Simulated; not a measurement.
Given:

SnO2:
```
SnO2
1.0
    4.70286     0.00000     0.00000
    0.00000     5.69517     0.00000
    0.00000     0.00000     5.20466
Sn O
4 8
Direct
  0.50000   0.66729   0.75000
  0.50000   0.33271   0.25000
  0.00000   0.83271   0.25000
  0.00000   0.16729   0.75000
  0.73101   0.60492   0.07765
  0.26899   0.39508   0.92235
  0.76899   0.89508   0.57765
  0.23101   0.10492   0.42235
  0.23101   0.89508   0.92235
  0.76899   0.10492   0.07765
  0.26899   0.60492   0.42235
  0.73101   0.39508   0.57765
```

This is the LDA-relaxed structure. x, y and z are the axes in which the lattice vectors are written.

Question: All from plane-wave PAW LDA, unless another level is named. Predict the static dielectric constant ε0 (ions relaxed, cell fixed).

Answer: 13.0 (xx), 12.1 (yy), 12.7 (zz).

Question: What about the Born charges (a third of the trace)?

Answer: Sn +4.29, O -2.15 e.

Question: Next, the electronic dielectric constant ε∞ (DFPT)?

Answer: 4.60 (xx), 4.65 (yy), 4.75 (zz).

Space group Pbcn. This is a known high-pressure phase of the composition, computed here at zero pressure and temperature. The LDA relaxation kept the symmetry of its start; phonons on a q-mesh show no instability. Scalar-relativistic: spin–orbit coupling is off unless named, which matters more the heavier the elements.

Potentials: the later of the program's two PAW sets.
